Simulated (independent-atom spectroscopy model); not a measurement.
Calculated: angle-resolved photoelectron peak ratio of a uniform film on a substrate, with effective attenuation lengths from TPP-2M inelastic mean free paths (nominal band gaps) corrected for elastic scattering by the single-scattering albedo, Dirac-Hartree-Slater cross sections, magic-angle geometry in the dipole approximation. Angles are from the surface normal. Film CdTe (5.37 g/cm³) on GaN (6.15 g/cm³), photon energy 1253.6 eV, peaks Te 3d5/2 (film) and Ga 3p3/2 (substrate).

Attenuation lengths: 1.26 nm for the film peak in the film, 1.92 nm for the substrate peak in the film and 1.76 nm in the substrate.

**Question.** The model is R = R∞·[1 − exp(−d/(L_f cos θ))]/exp(−d/(L_s cos θ)), with L_f and L_s the lengths of the film and substrate peaks in the film, and R∞ = 1.965 the ratio of the two bulk signals. How thick is the film?

```
emission angle (°)  film/substrate ratio
                 0                  3.81
                10                  3.90
                20                  4.16
                30                  4.68
                40                  5.64
                45                  6.41
                50                  7.52
                55                  9.22
```

**Answer.** d = 1.8 nm. At normal emission 1 − exp(−d/L_f) = 0.761 and exp(−d/L_s) = 0.392, which gives R ≈ 3.81.
